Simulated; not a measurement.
IrO2 (rutile)

```
CELL_PARAMETERS angstrom
      4.52931     0.00000     0.00000
      0.00000     4.52931     0.00000
      0.00000     0.00000     3.17991
ATOMIC_POSITIONS crystal
  Ir 0.00000 0.00000 0.00000
  Ir 0.50000 0.50000 0.50000
  O  0.30844 0.30844 0.00000
  O  0.80844 0.19156 0.50000
  O  0.19156 0.80844 0.50000
  O  0.69156 0.69156 0.00000
```

In each cell atom 1 (Ir, nearest neighbour O at 1.976 Å; its periodic images, 3.2 Å or more away, move with it) moves by s·(1.000, 0.000, 0.000) (along Cartesian x), the rest being held.

Method: PBE (plane waves to 420 eV, PAW, scalar-relativistic). k mesh 8×8×12 (Γ-centred), Fermi-Dirac smearing 0.05 eV. E stands for the smeared free energy. With partly filled bands, energies and forces of such displacements shift with the k mesh and the smearing. IrO2 is run without spin polarisation and with no Hubbard U. IrO2 was relaxed with its symmetry unable to fall. Spin-orbit coupling is left out, though Ir is heavy. The PAW data are the program's earlier set. ΔE is measured from the undisplaced structure. The last digit holds for this mesh only.

```
s (Å)   ΔE (meV/cell)
------  -------------
-0.400         2632.7
-0.320         1718.0
-0.240          980.5
-0.160       withheld
-0.080          110.7
0.000             0.0
0.080           110.7
0.160        withheld
0.240           980.5
0.320          1718.0
0.400          2632.7
```

Task: Fit an even polynomial form (powers 2, 4) to the given rows and predict ΔE at s = 0.160.

Result: Least squares on the 9 given rows: ΔE = (17350)·s² + (-5572)·s⁴, in meV/cell with s in Å; root-mean-square residual 0.37 meV/cell. At 0.160 the fit gives 440.5 meV/cell; the calculation gives 440.3 meV/cell, so the interpolation is off by 0.2 (+0.0 %). The quadratic term alone would give 444.2 meV/cell.

(For displaced atoms, the force is minus the slope of the energy, and its curvature is a force constant, which sets phonon frequencies.)
